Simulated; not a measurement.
## Calculated with an electronic-structure code: Sb₂H, settings compared

Run with:

```bash
dft run input.yaml --threads 1 --pin off --max-ram 2560MiB --backend cpu --events-out ev --progress --plain --runs-dir out
```

Input:

```yaml
crystal:
  lattice:
    - [3.936024, 0.0, 0.0]
    - [0.0, 3.936024, 0.0]
    - [0.0, 0.0, 8.053555]
  atoms:
    - { symbol: Sb, position: [0.0, 0.0, 0.0] }
    - { symbol: Sb, position: [0.5, 0.5, 0.0] }
    - { symbol: Sb, position: [0.5, 0.0, 0.635] }
    - { symbol: Sb, position: [0.0, 0.5, 0.365] }
    - { symbol: H, position: [0.5, 0.0, 0.28] }
    - { symbol: H, position: [0.0, 0.5, 0.72] }
  symmetry: { tolerance: 0.0003 }
kpoints:
  mp_grid: { grid: [5, 5, 3], shift: [0, 0, 0] }
magnetization:
  spin_polarized: false
scf:
  occupations: { method: fermi_dirac }
hamiltonian:
  pseudopotentials: { kind: paw }
  xc: pbe
basis:
  ecutwfc: 420
output:
  forces: true
  stress: true
  eigenvalues: true
  write_density: true
  write_potential: true
  elf: true
  volumetric_format: npy
```

Origin of the cell: a known structure type with other elements, at an estimated volume, so it need not be a known compound.

The smearing width isn't typed, so it takes its default of 0.1 eV.

Output of this run (shortened):

```
Pseudopotentials: kind: paw
Pseudopotential: Sb, paw, valence charge 15, recommended cutoff 420 eV (normal), Sb.paw
Pseudopotential: H, paw, valence charge 1, recommended cutoff 420 eV (normal), H.paw
Functional definition: PBE
  exchange = pbe_x(kappa = kappa, mu = beta*pi^2/3)
  correlation = pbe_c(beta = beta)
Crystal: 6 atoms, lattice volume = 124.768 Å³
Basis set: ecut = 420 eV, 2451 PW (Γ), exchange–correlation on 54×54×108 points (8 copies of the dense FFT grid, shifted against one another)
Bands: 38, of which v1, the nominal top of the filled ones, is band 31 counted from 1 (30 counted from 0)
Symmetry: 16 space group operations
Space group: P4/nmm (ITA 129), of the structure as read, at distance tolerance 1.5e-3 Å
k-points: 12 of 75
[… 4 lines left out …]
Initial density: superposition of atomic densities (neutral atoms: chi_scale 0, normalization atom), corrected by the library's trained network
Functional: x = pbe(κ = 0.804, μ = 0.219515), c = pbe(β = 0.066725)
SCF iter   1: F=—  HF=-25964.490130 eV  Δρ=3.09e-3  dr2=9.58e-2
SCF iter   2: F=—  HF=-25964.481351 eV  Δρ=1.77e-3  dr2=3.06e-2
SCF iter   3: F=—  HF=-25964.478001 eV  Δρ=5.13e-4  dr2=3.85e-4
SCF iter   4: F=—  HF=-25964.477898 eV  Δρ=2.04e-4  dr2=7.24e-5
SCF iter   5: F=—  HF=-25964.477892 eV  Δρ=6.28e-5  dr2=9.70e-6
SCF iter   6: F=—  HF=-25964.477890 eV  Δρ=1.83e-5  dr2=7.43e-7
SCF iter   7: F=-25964.477890 eV  HF=-25964.477890 eV  Δρ=5.52e-6  dr2=5.62e-8
SCF 1 converged in 7 iterations: F = -25964.477890 eV  dr2 = 5.62e-8
SCF converged after 7 iterations
Free energy (F): -25964.477890 eV
Harris-Foulkes:  -25964.477890 eV  (|F-HF|=1.60e-8)
Internal energy: -25964.342832 eV  (E = F + TS)
E sigma→0 (E₀):  -25964.410361 eV
Entropy (-TS):   -0.135059 eV (-22.510 meV/atom)
Fermi energy:    9.791727 eV
--- Per-component energies (eV) ---
  E_band       = -687.912341
  E_kinetic    = 849.150673
  E_local      = -6604.072152  (includes V_loc(G=0)·N_el)
  E_nonlocal   = 1448.939750
  E_hartree    = 2997.975076
  E_xc         = -569.457472
  E_vxc        = -405.180223  (∫ρ·V_xc dr)
  E_paw        = -18298.930195  (= ΣΔE_a)
  E_vpaw       = -1972.702594  (= ΣTr[D̂ρ^β])
  E_aug_tail   = -0.001838  (compensation charges beyond the density's cutoff)
  E_ewald      = -5787.946674
  E_smearing   = -0.135059  (= −TS)
  Σ components = -25964.477890   (vs F -25964.477890, Δ=0.00e0)
--- Forces (eV/Å), atoms counted from 1 ---
  atom   1  Sb     0.000000     0.000000     0.000000
  atom   2  Sb     0.000000     0.000000    -0.000000
  atom   3  Sb     0.000000     0.000000    -0.656311
  atom   4  Sb     0.000000     0.000000     0.656311
  atom   5  H      0.000000     0.000000     0.310131
  atom   6  H      0.000000     0.000000    -0.310131
  max |Σ_I F_I| component: 1.11e-16 eV/Å
--- Stress (GPa, compression-positive) ---
        4.385625       0.000000       0.000000
        0.000000       4.385625       0.000000
        0.000000       0.000000      -3.662771
  P = ⅓ Tr σ = 1.7028 GPa (17.028 kbar)
```

The same input was run again with these changes:

1. `scf.mixing.preconditioner` default → kerker_dos
2. `scf.occupations.method` fermi_dirac → cold; `scf.occupations.width` default → 0.025; `basis.ecutrho_ratio` default → 12; `basis.xc_grid` default → 4
3. `scf.eigensolver.kind` default → davidson; `basis.precision` default → f64
4. `scf.mixing` default → { algorithm: anderson, beta: 1.0, ndim: 1, preconditioner: none }; `scf.max_iter` default → 60

```
 run        end  SCF iterations  P (GPa)  max force component (eV/Å)  moment (μB)  ΔE(σ→0) (meV/atom)
base  converged               7     1.70                       0.656            –                   0
   1  converged               7     1.70                       0.656            –                0.00
   2  converged               9     1.58                       0.667            –                2.83
   3  converged               7     1.70                       0.656            –                0.00
   4  converged              47     1.70                       0.656            –                0.00
```

Energies are compared only where functional, datasets, charge and starting cell are the same.

Caveats of the base run: no spin-orbit coupling, though heavy elements are present; the k mesh is coarse if the cell is a metal.

The base run took 2.3 s on 1 thread of Intel(R) Xeon(R) Platinum 8488C (Sapphire Rapids), with other jobs on the host, peak memory 0.43 GiB, from the program's own first density.
